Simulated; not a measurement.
**Two-dimensional BaS, first-principles data**

BaS:
```xyz
4
Lattice="4.4618 0.0000 0.0000 0.0000 4.4618 0.0000 0.0000 0.0000 33.0000" Properties=species:S:1:pos:R:3 pbc="T T F"
Ba     0.0000     2.2309    14.9383
S      2.2309     0.0000    14.9636
S      0.0000     2.2309    18.0364
Ba     2.2309     0.0000    18.0617
```
The layer is periodic in x and y and isolated along z.

Method: plane-wave PAW PBE. Lattice and atoms are relaxed at this level; other levels are named.

### Structure

```
Quantity                                     Value
-------------------------------------  -----------
In-plane lattice                       a = 4.462 Å
Distance between the outermost nuclei       3.12 Å
```

### Electronic structure

```
Property                                                                                        Result
--------------------------------------------------------------------  --------------------------------
Band gap                                                                              2.34 eV (direct)
Valence-band maximum                                                                              at Γ
Conduction-band minimum                                                                           at Γ
Ionisation potential (Kohn–Sham)                                                               4.10 eV
Electron affinity (Kohn–Sham)                                                                  1.76 eV
Electron effective mass, in the valley at Γ                                                    0.34 mₑ
Hole effective mass, in the valley at Γ                               band 1: 0.57 mₑ; band 2: 0.33 mₑ
Electron effective mass with spin–orbit coupling, in the valley at Γ                           0.34 mₑ
Hole effective mass with spin–orbit coupling, in the valley at Γ                               0.40 mₑ
Gap with spin–orbit coupling                                                                   2.29 eV
```

Space group P4/nmm (square). The layer was typed in or built on a layer type; whether it exists free-standing was not checked. Symmetry was held in the PBE relaxation; whether a distortion lowers the energy is not shown. Spin–orbit coupling is left out wherever it is not named. Without it, the two top valence bands touch at Γ and are strongly warped: their hole masses are given along x (the same along y), while along the diagonal between x and y band 1 is much heavier and band 2 lighter.

Potentials: the later of the program's two PAW sets.
